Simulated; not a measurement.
The cell whose phonons are given is a generated cell of NiGe: the first start was made by placing the elements on the sites of a structure type, and the end was not matched to a known phase here, so it may be hypothetical.

Phonons of a relaxed structure of NiGe by density-functional perturbation theory (low response-accuracy setting, no LO–TO term) at Γ and zone-boundary points with q components 0 or ½ of the primitive reciprocal vectors. Computed with r2SCAN (plane waves to 500 eV, PAW, scalar-relativistic). Γ-centred k-mesh 12×12×12, Fermi–Dirac smearing 0.05 eV. The values are rounded to 5 cm⁻¹; in metals and narrow-gap cells they move by 10 % and more with mesh and smearing.

```
NiGe
1.0
    2.93568     0.00000     0.00000
    0.00000     2.93568     0.00000
    0.00000     0.00000     2.93568
Ni Ge
1 1
Direct
  0.00000   0.00000   0.00000
  0.50000   0.50000   0.50000
```

Space group Pm-3m (No. 221), CsCl type.

```tsv
q	wavenumbers (cm⁻¹; i marks imaginary)
Γ	0 (×3), 140 (×3)
X (½, 0, 0)	85 (×2), 95, 115 (×2), 210
M (½, ½, 0)	30 (×2), 105, 120, 200 (×2)
R (½, ½, ½)	110 (×3), 155 (×3)
```

No instability shows at these points (nothing beyond 15i cm⁻¹, the threshold used here). Other wavevectors were not sampled, so this does not prove stability.

No spin polarisation in the result. A magnetic state may lie lower.
